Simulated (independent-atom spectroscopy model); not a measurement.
**KYbW₂O₈: electron backscattering and penetration**

Material: KYbW₂O₈, density 6.842 g/cm³ (from a DFT-relaxed cell). Monte Carlo simulation with 6000 electron tracks, free-atom Dirac elastic cross sections and the Joy-Luo stopping power; no straggling, secondaries or channelling.

Beam tilt 45° from the normal.

```tsv
beam (keV)	backscatter coefficient	mean exit energy / beam energy	depth holding 99 % of tracks (nm)	median deposition depth (nm)	radius holding 90 % of exits (nm)
2	0.41	0.70	43	11	23
3	0.43	0.72	73	19	40
5	0.46	0.74	160	41	88
```

Run: 0.29 s of CPU time on 1 thread of Intel(R) Xeon(R) Processor @ 2.60GHz (shared host), peak memory 0.87 GiB.
